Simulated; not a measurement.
SiO$_{2}$ in space group Fd-3m (No. 227; Si on 8a, O on 16c), the unnamed program at the LDA level (PAW), all energies at zero smearing, with the estimated change up to a 700 eV cutoff added, with one set of potentials and settings (totals compare only within such a set). Cell of 6 atoms (2 Si, 4 O): -3445.311 eV.

```json
[
 {"element": "Si", "reference phase": "Fd-3m, 2 atoms in the cell", "E (eV/atom)": "-608.6481"},
 {"element": "O", "reference phase": "C2/m, 4 atoms in the cell, spin-polarised", "E (eV/atom)": "-552.6518"}
]
```

Formation energy per atom, worked out: (-3445.311 − 2×(-608.6481) − 4×(-552.6518))/6 = -2.901 eV/atom (-280 kJ per mol of atoms), at 0 K, without zero-point energy or fitted corrections.

This is a known high-temperature phase of the composition, computed here at zero pressure and temperature. The LDA relaxation kept the symmetry of its start. At this level the phase is dynamically unstable (imaginary phonons). The references are the lowest solids computed at this level, not always the standard phases (solids in place of the gases).

Potentials: the later of the program's two PAW sets.
